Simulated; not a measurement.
**AlCu5 and its competing phases**

These are results of DFT PBE, scalar-relativistic, plane waves, PAW, not measurements. Settings: cutoff 420 eV, Γ-centred meshes spaced at most about 0.3 Å⁻¹, and about 0.25 Å⁻¹ or finer for metals (2π included), Gaussian smearing. No spin polarisation.

Formation energies are uncorrected and refer to the elements' standard structures at the same level.

These are static total energies at zero pressure.

The competitors are the elements and 6 reference phases of this chemical system (from databases or known types: Al2Cu, Al3Cu, Al3Cu2, Al4Cu9, AlCu, AlCu3), relaxed at the same level; other known phases may be missing.

The candidate was reached from: Al and Cu ordered on fcc sites.

```yaml
crystal:
  lattice:
    - [2.66731, 0.00000, 0.00000]
    - [0.00000, 3.54896, 0.00000]
    - [0.00000, 0.00000, 7.85897]
  atoms:
    - { symbol: Al, position: [0.50000, 0.50000, 0.00000] }
    - { symbol: Cu, position: [0.00000, 0.00000, 0.82951] }
    - { symbol: Cu, position: [0.00000, 0.00000, 0.17049] }
    - { symbol: Cu, position: [0.50000, 0.50000, 0.33629] }
    - { symbol: Cu, position: [0.00000, 0.00000, 0.50000] }
    - { symbol: Cu, position: [0.50000, 0.50000, 0.66371] }
```

The lowest competing mixture at this composition:

```tsv
phase	space group	source	share of atoms	ΔE_f (eV/atom)
Cu	-	element	0.3333	-0.0001
AlCu3	Pmmn (No. 59)	Materials Project	0.6667	-0.192
```

The lowest database cell of Cu (-0.0001) lies slightly below the reference, hence the non-zero entry.

Task: What are the hull's energy here, the candidate's formation energy and its margin?

Result: The hull lies at -0.128 eV/atom, the weighted sum of the last column. The candidate has -0.089 eV/atom, which is 39 meV/atom above it. The candidate matches no cell in the subsets of the Crystallography Open Database and the Materials Project at hand. Such a margin is small enough for a metastable phase. Checks: no imaginary mode on a 4×2×1 q mesh.
